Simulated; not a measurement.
# Cr₂N: computed property card

Cr2N:
```yaml
crystal:
  lattice:
    - [2.80260, 0.00000, 0.00000]
    - [-1.40130, 2.42713, 0.00000]
    - [0.00000, 0.00000, 4.17542]
  atoms:
    - { symbol: N, position: [0.00000, 0.00000, 0.00000] }
    - { symbol: Cr, position: [0.33333, 0.66667, 0.24669] }
    - { symbol: Cr, position: [0.66667, 0.33333, 0.75331] }
```

Space group P-3m1 (No. 164), anti-CdI2 type; conventional cell a = 2.8026 Å, b = 2.8026 Å, c = 4.1754 Å, α = 90.00°, β = 90.00°, γ = 120.00°.

Method: the unnamed program at the PBEsol level (PAW). Structure relaxed to zero pressure with the same functional. Other levels are named where they apply.

**Cell and energy**

* **Volume per atom**: 9.47 Å³
* **Density**: 6.90 g/cm³
* **Formation energy from the elements (no fitted shifts)**: -385 meV/atom

**Electronic structure**

- Electronic character: metallic (no gap)
- Density of states at the Fermi level: 1.2 states/eV per atom (mean over ±0.08 eV)

**Magnetism**

* **Magnetic order**: non-magnetic (starting moments vanished)

**Mechanics**

- Bulk modulus (Birch–Murnaghan fit) = 249 GPa
- Pressure derivative B′ = 3.0

**Phonons**

- Highest zone-centre frequency: 73.3 meV
- Zone-centre stability: no imaginary mode at Γ

A made-up cell: these elements were put on the sites of a structure type; neither database checked (COD, Materials Project) lists it. COD files the formula under space group No. 162, so this cell is another polymorph or a model. Whether it is the stable phase at ambient conditions was not checked. The cell was relaxed with PBEsol under the symmetry of its start. The workflow began spin-polarised and lost its moments. As this level gives no gap, phonon frequencies hold no LO–TO term and depend on the k-mesh and smearing (Fermi–Dirac, 0.1 eV here). The references are the lowest solids computed at this level, not always the standard phases (solids in place of the gases).

Potentials: the earlier of the program's two PAW sets. The files were generated under PBE; for other functionals the program regenerates the frozen cores, and for LDA and PBEsol the local potential too.
